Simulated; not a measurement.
Formation energies at 0 K from r²SCAN in a plane-wave PAW code, against the elements in the same set-up, with no fitted corrections:

| phase | ΔH_f (eV/atom) |
|---|---|
| LuAu4, I4/m (Lu on 2a, Au on 8h) | -0.622 |
| LuAu, CsCl type | -0.932 |

Q: Is LuAu2, MoSi2 or CaC2 type stable against these phases and the elements? Estimate its formation energy too.

A: Its ΔH_f is -0.927 eV/atom. The lowest competing mixture is 0.56 LuAu4 + 0.44 LuAu (fractions of atoms) at -0.760 eV/atom, so it lies 168 meV/atom below it and is stable within this set. The full set behind this holds at least three quarters of the ordered compounds of these elements in the selection from the Crystallography Open Database that was checked; others could change the result.

Standing as an ambient phase not checked: LuAu2, MoSi2 or CaC2 type; LuAu4, I4/m (Lu on 2a, Au on 8h); LuAu, CsCl type. Perhaps ordered models of mixed-site phases: LuAu4, I4/m (Lu on 2a, Au on 8h). All cells were relaxed under the symmetry of their starts (and spin orders); stability against distortions was not tested throughout. Spin–orbit coupling is left out wherever it is not named.

Potentials: the later of the program's two PAW sets.

Formation energies count from the lowest solids of the elements computed at the same level, not from gases.
